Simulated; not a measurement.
SnF4:
```xyz
5
Lattice="-2.0207 2.0207 3.7839 2.0207 -2.0207 3.7839 2.0207 2.0207 -3.7839" Properties=species:S:1:pos:R:3 pbc="T T T"
Sn     0.0000     0.0000     0.0000
F      0.0000     0.0000     5.6855
F      0.0000     0.0000     1.8823
F      0.0000     2.0207     0.0000
F      2.0207     0.0000     0.0000
```

Cartesian axes are those of the cell as given.

Problem. Give the high-frequency dielectric tensor and the Born effective charge tensors of the independent atoms from DFPT, LDA in a plane-wave PAW code.

Solution. 
ε∞:
```
2.58  0.00  0.00
0.00  2.58  0.00
0.00  0.00  2.58
```
Z* of atom 1 (Sn), rows: field, columns: displacement, in e:
```
4.38  0.00  0.00
0.00  4.38  0.00
0.00  0.00  3.49
```
Z* of atom 2 (F), rows: field, columns: displacement, in e:
```
-0.72   0.00   0.00
 0.00  -0.72   0.00
 0.00   0.00  -1.10
```
Z* of atom 4 (F), rows: field, columns: displacement, in e:
```
-0.63   0.00   0.00
 0.00  -2.31   0.00
 0.00   0.00  -0.65
```

Space group I4/mmm. The workflow started from a Materials Project entry (that database holds measured and hypothetical structures alike); the Crystallography Open Database files this formula in space group No. 139, but the cells were not matched. Its standing as an ambient phase is unchecked. The cell was relaxed with LDA under the symmetry of its start; phonons on a q-mesh show no instability. A crystal of weakly bound layers computed without a dispersion correction: the cell and the soft elastic constants depend strongly on that. Scalar-relativistic: spin–orbit coupling is off unless named, which matters more the heavier the elements.

Potentials: the later of the program's two PAW sets.
